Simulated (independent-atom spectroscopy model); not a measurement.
X-ray reflectivity of Si₃N₄ / In / Al₂O₃

Simulated: specular X-ray reflectivity by Parratt recursion with Névot-Croce roughness and Henke factors; no beam divergence or background; θ is the grazing angle of incidence, not 2θ. Photon energy 17479.3 eV; layers from the top.

| layer | density (g/cm³) | thickness (nm) | roughness of its top (nm) |
| --- | --- | --- | --- |
| Si₃N₄ | 2.77 | 39.8 | 0.18 |
| In | 6.9 | 2.59 | 0.71 |
| Al₂O₃ | 3.95 | substrate | 0.52 |

```
θ (°)  log₁₀ R
 0.06     0.00
 0.07     0.00
 0.08     0.00
 0.09     0.00
  0.1    -0.01
 0.11    -0.01
 0.12    -0.18
 0.13    -0.05
 0.14    -1.63
 0.15    -0.82
 0.16    -0.91
 0.17    -1.74
 0.18    -1.85
 0.19    -1.29
  0.2    -1.39
 0.21    -2.09
 0.22    -2.43
 0.23    -1.71
 0.24    -1.67
 0.25    -2.08
 0.26    -3.15
 0.27    -2.22
 0.28    -1.94
 0.29    -2.10
  0.3    -2.78
 0.31    -3.00
 0.32    -2.33
 0.33    -2.23
 0.34    -2.53
 0.35    -3.46
 0.36    -2.97
 0.37    -2.52
 0.38    -2.54
 0.39    -2.96
  0.4    -4.01
 0.41    -3.06
 0.42    -2.75
 0.43    -2.85
 0.44    -3.41
 0.45    -4.23
 0.46    -3.21
 0.47    -2.99
 0.48    -3.17
 0.49    -3.91
  0.5    -4.26
 0.51    -3.40
 0.52    -3.25
 0.53    -3.50
 0.54    -4.49
 0.55    -4.28
```

The reflectivity stays below one half from 0.14° on. Away from its ends the grid shows 11 minima deeper than 0.02 in log₁₀ R, and log₁₀ R is -4.3 at 0.55°.
